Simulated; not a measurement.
Co:
```xyz
2
Lattice="2.4282 0.0000 0.0000 -1.2141 2.1029 0.0000 0.0000 0.0000 3.9177" Properties=species:S:1:pos:R:3 pbc="T T T"
Co     1.2141     0.7010     0.9794
Co     0.0000     1.4019     2.9383
```
The run started spin-polarised and ended ferromagnetic.

Relaxed with LDA. Special points in fractions of this cell's reciprocal vectors: Γ (0.000, 0.000, 0.000); M (0.500, 0.000, 0.000); K (0.333, 0.333, 0.000); A (0.000, 0.000, 0.500); L (0.500, 0.000, 0.500); H (0.333, 0.333, 0.500).

**Question.** List the band energies nearest the Fermi level at these points for LDA (plane waves, PAW).

**Answer.** In eV from the Fermi level; about four levels below and three above (degenerate sets whole), none deeper than 8.9 eV; … stands for higher levels left out; points with the same levels are listed once.

| k | below | above |
|---|---|---|
| Γ ↑ | -1.84 -1.84 -0.55 -0.55 -0.16 | … |
| M ↑ | -2.14 -0.40 -0.27 -0.23 | 1.61 3.77 … |
| K ↑ | -1.84 -0.67 -0.67 -0.52 | 4.88 … |
| A ↑ | -0.90 -0.90 -0.90 -0.90 | … |
| L ↑ | -0.90 -0.90 -0.30 -0.30 | 1.72 1.72 … |
| H ↑ | -1.79 -1.79 -0.50 -0.50 | 6.17 6.17 … |
| Γ ↓ | -0.74 -0.74 -0.28 -0.28 | 0.00 1.12 1.12 |
| M ↓ | -1.96 -1.35 -1.20 -0.74 | 1.26 1.42 1.46 |
| K ↓ | -2.94 -1.59 -1.59 -0.41 | 0.96 0.96 1.15 |
| A ↓ | -1.24 -1.24 -1.24 -1.24 | 0.73 0.73 0.73 0.73 |
| L ↓ | -2.71 -2.71 -0.15 -0.15 | 0.29 0.29 1.38 1.38 |
| H ↓ | -1.93 -1.93 -0.28 -0.28 | 1.15 1.15 6.90 6.90 |

Space group P6_3/mmc (hcp (Mg type)). The LDA relaxation kept the symmetry of its start. Spin order of the final state: ferromagnetic, chosen from 5 collinear starts compared on coarse meshes (ties went to the first, and starts can fall back to one state), not a proven ground state. Textbook magnetic order: ferromagnetic.

Potentials: the earlier of the program's two PAW sets. The files were generated under PBE; for other functionals the program regenerates the frozen cores, and for LDA and PBEsol the local potential too.
